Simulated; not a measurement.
**Ba$_{2}$Cd: what symmetry allows forces and stress to be**

```
CELL_PARAMETERS angstrom
-2.11727 2.11727 6.84935
2.11727 -2.11727 6.84935
2.11727 2.11727 -6.84935
ATOMIC_POSITIONS crystal
Ba 0.35791 0.35791 0.00000
Ba 0.64209 0.64209 0.00000
Cd 0.00000 0.00000 0.00000
```

Level of theory: DFT PBE, scalar-relativistic, plane waves, PAW.

Cutoff 420 eV; k points 14×14×14 on the computed 3-atom cell (Γ-centred); Gaussian smearing, width 0.10 eV; no spin polarisation.

This distorted cell has space group I4/mmm, with 16 operations.

Question: Without a calculation: in which directions can each atom feel a force?

Answer: A force must be left unchanged by every operation that keeps its atom in place, so it lies in the space that those operations leave fixed. Atoms that the group maps onto each other feel forces of one size.
| atom | site symmetry | operations at the site | equivalent to atom | allowed force (Cartesian) |
| --- | --- | --- | --- | --- |
| Ba1 | 4mm | 8 | 1 | along (0.00, 0.00, 1.00) |
| Ba2 | 4mm | 8 | 1 | along (0.00, 0.00, 1.00) |
| Cd3 | 4/mmm | 16 | 3 | none |

That leaves 1 independent force component of 9. A relaxation in this cell that keeps the symmetry moves the atoms in these directions alone.

Question: And the stress tensor?

Answer: It must be invariant under the point group, which leaves 2 independent components: yz, xz, xy vanish; xx = yy.

Question: Do the computed values obey this?

Answer: Yes. Forces (eV/Å):
```
Ba1  0.000  0.000  0.316
Ba2  0.000  0.000 -0.316
Cd3  0.000  0.000  0.000
```

Stress (GPa, compression positive, xx yy zz yz xz xy): 1.95 1.95 2.40 0.00 0.00 0.00. The program imposes the same operations on density, forces and stress, so this confirms the analysis and is no independent test of the calculation.

Cost: the PBE single point behind this (3 atoms in its input) took 78 s of wall time on one thread (processor not recorded). Launch command: `dft run input.yaml --threads 1 --pin off --max-ram 1331MiB --backend cpu --events-out ev --progress --plain --runs-dir out`. The program was a development build.
